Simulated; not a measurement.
ZrSe2 (CdI2 type)

```cif
data_Se2Zr
_chemical_formula_sum 'Zr1 Se2'
_space_group_name_H-M_alt 'P-3m1'
_space_group_IT_number 164
_space_group_name_Hall '-P 3 2"'
_cell_length_a 3.78848
_cell_length_b 3.78848
_cell_length_c 6.18158
_cell_angle_alpha 90.000
_cell_angle_beta 90.000
_cell_angle_gamma 120.000
loop_
_atom_site_label
_atom_site_type_symbol
_atom_site_symmetry_multiplicity
_atom_site_Wyckoff_symbol
_atom_site_fract_x
_atom_site_fract_y
_atom_site_fract_z
_atom_site_occupancy
Zr1 Zr 1 a 0.00000 0.00000 0.00000 1
Se1 Se 2 d 0.33333 0.66667 0.25374 1
```

Grid over V/V₀ and (c/a)/(c/a)₀, subscript 0 meaning the relaxed cell; the conventional c axis lies along z; no internal relaxation.

Calculation: r2SCAN+rVV10 (plane waves to 500 eV, PAW, scalar-relativistic). k mesh 10×10×6 (Γ-centred), Fermi-Dirac smearing 0.05 eV. The energy includes the smearing's −TS. Stress and pressure are positive under compression. As the atoms are clamped, bonds stretch with the cell, which overstates energies and stresses. As the smearing reaches across the gap at some points, the response to shear is sensitive to the k mesh, so small differences along c/a are uncertain. ZrSe2 is run without spin polarisation. ZrSe2 was relaxed with its symmetry unable to fall. ΔE is measured from the relaxed starting cell.

ΔE (eV/atom), with V/V₀ across and (c/a)/(c/a)₀ down:

| (c/a)/(c/a)₀ \ V/V₀ | 0.960 | 0.980 | 1.000 | 1.020 | 1.040 |
|---|---|---|---|---|---|
| 0.880 | 0.062 | 0.056 | 0.055 | 0.060 | 0.070 |
| 0.940 | 0.023 | 0.015 | 0.014 | 0.017 | 0.026 |
| 1.000 | 0.012 | 0.003 | 0.000 | 0.003 | 0.010 |
| 1.060 | 0.026 | 0.017 | 0.013 | 0.015 | 0.022 |
| 1.120 | 0.066 | 0.056 | 0.052 | 0.054 | 0.061 |

P (GPa), with V/V₀ across and (c/a)/(c/a)₀ down:

```tsv
(c/a)/(c/a)₀ \ V/V₀	0.960	0.980	1.000	1.020	1.040
0.880	2.9	1.0	-0.7	-2.3	-3.7
0.940	3.4	1.5	-0.3	-1.9	-3.3
1.000	3.8	1.8	0.0	-1.6	-3.1
1.060	4.0	2.0	0.2	-1.4	-2.9
1.120	4.1	2.1	0.3	-1.3	-2.8
```

Derived quantities:

The modulus against c/a change at fixed volume, (3/4V)·∂²E/∂(ln c/a)² (fit, atoms clamped) comes out as 35 GPa, an upper bound as the atoms could relax. Lowest place on the grid: V/V₀ = 1.000, (c/a)/(c/a)₀ = 1.000 (0 meV/atom). Highest place on the grid: V/V₀ = 1.040, (c/a)/(c/a)₀ = 0.880 (70 meV/atom).

(Under strain, the slope of the energy per volume gives the stress and its curvature an elastic modulus.)
